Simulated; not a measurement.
Input file for the program:

Input:
```yaml
crystal:
  lattice:
    - [2.3833840583, -4.1264938686, 0.0]
    - [2.3833840583, 4.1264938686, 0.0]
    - [0.0, 0.0, 7.717828045]
  atoms:
    - { symbol: K, position: [0.8332119067, 0.1667880933, 0.25] }
    - { symbol: K, position: [0.1667880933, 0.8332119067, 0.75] }
kpoints:
  mp_grid: { grid: [10, 10, 6] }
  band_path:
    path:
      - [[0.0, 0.0, 0.0], [-0.5, 0.5, 0.0], [-0.3333999251, 0.6666000749, 0.0]]  # Γ-Y-C_0
      - [[0.3333999251, 0.3333999251, 0.0], [0.0, 0.0, 0.0], [0.0, 0.0, 0.5], [0.3333999251, 0.3333999251, 0.5]]  # Σ_0-Γ-Z-A_0
      - [[-0.3333999251, 0.6666000749, 0.5], [-0.5, 0.5, 0.5], [-0.5, 0.5, 0.0]]  # E_0-T-Y
      - [[0.0, 0.0, 0.0], [0.0, 0.5, 0.0], [0.0, 0.5, 0.5], [0.0, 0.0, 0.5], [-0.5, 0.5, 0.5]]  # Γ-S-R-Z-T
    npoints: 10
hamiltonian:
  xc: r2scan
  dispersion: d4
  pseudopotentials: { kind: paw }
scf:
  n_extra_bands: 8
  convergence: { dr2_threshold: 0.0000000001 }
  occupations: { method: gaussian, width: 0.1 }
checkpoint: { write: metal.run }
output:
  forces: true
  stress: true
  eigenvalues: true
  cutoff_correction: 700 eV
  dos:
    e_range: [-15.0, 12.0]
    de: 0.05
    nscf_kmesh: { grid: [15, 15, 8] }
    projected: { site_lists: { cell: [K] } }
```

Output (shortened):

```
Pseudopotential: K, paw, valence charge 9
Functional definition: r2SCAN
Crystal: 2 atoms, lattice volume = 151.810 Å³
Basis set: ecut = 500 eV, 3875 PW (Γ), exchange–correlation on 144×144×240 points (64 copies of the dense FFT grid, shifted against one another)
Bands: 17, of which v1, the nominal top of the filled ones, is band 9 counted from 1 (8 counted from 0)
Symmetry: 8 space group operations
Space group: Cmcm (ITA 63), of the structure as read, at distance tolerance 5.3e-5 Å
k-points: 124 of 600
SCF iter   1: F=—  HF=-3085.000872 eV  |F-HF|=—  |Δ(HF+E_count)|=         —  Δρ=2.21e-3  dr2=3.67e-3  dr2_τ=2.62e-4  ethr=1.77e-3  ⟨swp⟩=7.2  Hψ=13686  notcnv=0  defer=16
preconditioner: auto → Kerker (q_TF=auto, 1.912 Å⁻¹)
SCF iter   2: F=—  HF=-3085.000774 eV  |F-HF|=—  |Δ(HF+E_count)|=   9.77e-5  Δρ=1.17e-3  dr2=1.39e-3  dr2_τ=3.27e-5  ethr=2.04e-5  ⟨swp⟩=3.0  Hψ=4579  notcnv=0  defer=304
SCF iter   3: F=—  HF=-3085.001922 eV  |F-HF|=—  |Δ(HF+E_count)|=   1.15e-3  Δρ=2.33e-4  dr2=2.62e-4  dr2_τ=1.65e-6  ethr=7.74e-6  ⟨swp⟩=2.8  Hψ=2947  notcnv=0  defer=304
SCF iter   4: F=—  HF=-3085.001938 eV  |F-HF|=—  |Δ(HF+E_count)|=   1.53e-5  Δρ=7.08e-5  dr2=7.50e-6  dr2_τ=3.00e-7  ethr=1.45e-6  ⟨swp⟩=2.8  Hψ=2700  notcnv=0  defer=304
SCF iter   5: F=—  HF=-3085.001934 eV  |F-HF|=—  |Δ(HF+E_count)|=   4.16e-6  Δρ=2.09e-5  dr2=1.87e-6  dr2_τ=3.58e-8  ethr=4.17e-8  ⟨swp⟩=2.2  Hψ=2681  notcnv=0  defer=304
SCF iter   6: F=—  HF=-3085.001971 eV  |F-HF|=—  |Δ(HF+E_count)|=   3.70e-5  Δρ=8.56e-6  dr2=2.89e-7  dr2_τ=4.59e-9  ethr=1.04e-8  ⟨swp⟩=2.1  Hψ=2640  notcnv=0  defer=304
SCF iter   7: F=—  HF=-3085.001970 eV  |F-HF|=—  |Δ(HF+E_count)|=   4.62e-7  Δρ=1.85e-6  dr2=1.65e-8  dr2_τ=2.65e-10  ethr=1.60e-9  ⟨swp⟩=2.8  Hψ=2693  notcnv=0  defer=304
SCF iter   8: F=—  HF=-3085.001970 eV  |F-HF|=—  |Δ(HF+E_count)|=   8.34e-9  Δρ=3.98e-7  dr2=5.90e-10  dr2_τ=9.87e-12  ethr=9.17e-11  ⟨swp⟩=2.4  Hψ=2752  notcnv=0  defer=304
SCF iter   9: F=-3085.001970 eV  HF=-3085.001970 eV  |F-HF|=1.77e-11  |Δ(HF+E_count)|=  2.90e-10  Δρ=9.42e-8  dr2=3.85e-11  dr2_τ=3.87e-13  ethr=1.00e-12  ⟨swp⟩=10.0  Hψ=10300  notcnv=0
SCF 1 converged in 9 iterations: F = -3085.001970 eV  dr2 = 3.85e-11
NSCF: frozen V_eff on 114 k-points
NSCF: frozen V_eff on 320 k-points
SCF converged after 9 iterations
Free energy (F): -3085.001970 eV
Harris-Foulkes:  -3085.001970 eV  (|F-HF|=1.77e-11)
Internal energy: -3084.995348 eV  (E = F + TS)
E sigma→0 (E₀):  -3084.998659 eV
Entropy (-TS):   -0.006623 eV (-3.311 meV/atom)
Estimated correction to a cutoff of 700 eV: -0.001255 eV
Fermi energy:    1.667783 eV
--- Per-component energies (eV) ---
  E_band       = -301.314837
  E_kinetic    = 504.357539
  E_local      = -1522.037958  (includes V_loc(G=0)·N_el)
  E_nonlocal   = 25.537715
  E_hartree    = 543.418947
  E_xc         = -264.442670
  E_vxc        = -368.031078  (∫ρ·V_xc dr)
  E_paw        = -1575.792705  (= ΣΔE_a)
  E_vpaw       = -50.342614  (= ΣTr[D̂ρ^β])
  E_aug_tail   = -0.000004  (compensation charges beyond the density's cutoff)
  E_vtau       = 22.363716  (kinetic-family band-sum trace: ∫τ·v_τ [+ j·A + Jᵃ·Aᵃ] dr)
  E_ewald      = -795.603318
  E_disp       = -0.040523  (pairwise vdW)
  E_core_change = -0.392370  (= ΣΔE_core)
  E_smearing   = -0.006623  (= −TS)
  E_closure    = 0.000000  (closes the sum)
  Σ components = -3085.001970   (vs F -3085.001970, Δ=0.00e0)
  [band-id]    e_kinetic+e_local+e_nonlocal+2·e_hartree+e_vxc+e_vpaw+e_augmentation_tail+e_vtau = -301.314790   (vs E_band -301.314837, Δ=4.75e-5)
--- Forces (eV/Å), atoms counted from 1 ---
  atom   1  K      0.00000000    -0.00002886     0.00000000
  atom   2  K      0.00000000     0.00002886     0.00000000
  max |Σ_I F_I| component: 0.00e0 eV/Å
--- Stress (GPa, compression-positive) ---
       -0.000274       0.000000       0.000000
        0.000000       0.000272       0.000000
        0.000000       0.000000      -0.000388
  P = ⅓ Tr σ = -0.0001 GPa (-0.001 kbar)
--- Band table (eV; the first three rows and the last of 124) ---
  k-point 0: bands = ["-31.9105", "-31.9069", "-14.6491", "-14.5940", "-14.5939", "-14.5849", "-14.5849", "-14.5849", "-0.5786", "2.1621", "2.1895", "6.1387", "6.1429", "6.2884", "6.5795", "6.5808", "7.0665"]
  k-point 1: bands = ["-31.9103", "-31.9072", "-14.6449", "-14.5934", "-14.5933", "-14.5893", "-14.5855", "-14.5855", "-0.4925", "1.4074", "3.0048", "6.0716", "6.1234", "6.1271", "6.4943", "6.4957", "7.1884"]
  k-point 2: bands = ["-31.9096", "-31.9078", "-14.6333", "-14.6012", "-14.5917", "-14.5917", "-14.5872", "-14.5872", "-0.2376", "0.7316", "3.8608", "5.4876", "6.1223", "6.1254", "6.3267", "6.3285", "7.4906"]
  k-point 123: bands = ["-31.9065", "-31.9065", "-14.6448", "-14.6448", "-14.6015", "-14.6015", "-14.6006", "-14.6006", "2.3830", "2.3830", "2.5483", "2.5483", "5.0765", "5.0765", "6.3670", "6.3670", "7.3129"]
```

Cost: around 100 core-seconds (rough) on shared cores.

Space group P6_3/mmc (hcp (Mg type)). The first step of the workflow began from a Materials Project structure, measured or hypothetical; the Crystallography Open Database copy checked does not list it. It is not the phase usual at ambient conditions (space group No. 229). The cell was relaxed with r²SCAN+D4 under the symmetry of its start; its stability against distortions is not shown here. The pairwise dispersion correction was not fitted to metals. Point labels and valley counts follow the cell and symmetry of the run, lower than the named group.

Potentials: the later of the program's two PAW sets.

The program is a plane-wave DFT code.
